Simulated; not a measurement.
ZrGeS:
```cif
data_Ge2S2Zr2
_chemical_formula_sum 'Zr2 Ge2 S2'
_space_group_name_H-M_alt 'P4/nmm :1'
_space_group_IT_number 129
_space_group_name_Hall 'P 4ab 2ab -1ab'
_cell_length_a 3.65097
_cell_length_b 3.65097
_cell_length_c 8.07938
_cell_angle_alpha 90.000
_cell_angle_beta 90.000
_cell_angle_gamma 90.000
loop_
_space_group_symop_operation_xyz
  'x, y, z'
  '-y+1/2, x+1/2, z'
  '-x, -y, z'
  'y+1/2, -x+1/2, z'
  'x+1/2, -y+1/2, -z'
  '-y, -x, -z'
  '-x+1/2, y+1/2, -z'
  'y, x, -z'
  '-x+1/2, -y+1/2, -z'
  'y, -x, -z'
  'x+1/2, y+1/2, -z'
  '-y, x, -z'
  '-x, y, z'
  'y+1/2, x+1/2, z'
  'x, -y, z'
  '-y+1/2, -x+1/2, z'
loop_
_atom_site_label
_atom_site_type_symbol
_atom_site_symmetry_multiplicity
_atom_site_Wyckoff_symbol
_atom_site_fract_x
_atom_site_fract_y
_atom_site_fract_z
_atom_site_occupancy
Zr1 Zr 2 c 0.50000 0.00000 0.27608 1
Ge1 Ge 2 a 0.00000 0.00000 0.00000 1
S1 S 2 c 0.00000 0.50000 0.37895 1
```

Relaxed with plane-wave PAW PBE. Indices refer to the conventional cell of P4/nmm, a = b = 3.6510 Å, c = 8.0794 Å, α = β = γ = 90.00°.

**Question.** Simulate the powder diffraction pattern (Cu Kα, λ = 1.54184 Å; lines above 1 %) up to 2θ = 90°.

**Answer.** Simulated powder pattern, Cu Kα, λ = 1.54184 Å (kinematic, ideal powder, no thermal factors, no anomalous dispersion; the 30 strongest lines at most, above 1 %, up to 2θ = 90°):

| 2θ (°) | d (Å) | I/Imax (%) | hkl |
|---|---|---|---|
| 10.95 | 8.079 | 28 | (001) |
| 26.80 | 3.327 | 57 | (101) |
| 33.27 | 2.693 | 35 | (003) |
| 34.75 | 2.582 | 7.9 | (110) |
| 36.54 | 2.459 | 72 | (111) |
| 41.51 | 2.175 | 100 | (112) |
| 41.67 | 2.167 | 42 | (103) |
| 44.87 | 2.020 | 11 | (004) |
| 49.96 | 1.825 | 44 | (200) |
| 51.31 | 1.781 | 3.0 | (201) |
| 51.72 | 1.767 | 7.1 | (104) |
| 57.59 | 1.600 | 14 | (211) |
| 57.97 | 1.591 | 1.5 | (114) |
| 61.35 | 1.511 | 23 | (203) |
| 62.90 | 1.478 | 7.4 | (105) |
| 67.03 | 1.396 | 20 | (213) |
| 68.50 | 1.370 | 12 | (115) |
| 69.39 | 1.354 | 11 | (204) |
| 73.34 | 1.291 | 14 | (220) |
| 74.76 | 1.270 | 4.7 | (214) |
| 75.21 | 1.263 | 7.5 | (106) |
| 79.67 | 1.203 | 2.7 | (301) |
| 80.44 | 1.194 | 9.3 | (116) |
| 82.95 | 1.164 | 9.7 | (223) |
| 83.78 | 1.155 | 1.2 | (310) |
| 83.81 | 1.154 | 2.5 | (007) |
| 84.32 | 1.149 | 6.6 | (215) |
| 84.83 | 1.143 | 12 | (311) |
| 87.97 | 1.110 | 23 | (312) |
| 88.08 | 1.109 | 5.0 | (303) |

The workflow started from a Materials Project entry (that database holds measured and hypothetical structures alike); the Crystallography Open Database files this formula in space group No. 129, but the cells were not matched. Its standing as an ambient phase is unchecked. The PBE relaxation kept the symmetry of its start; whether a distortion lowers the energy is not shown. No spin polarisation was allowed.

Potentials: the earlier of the program's two PAW sets.
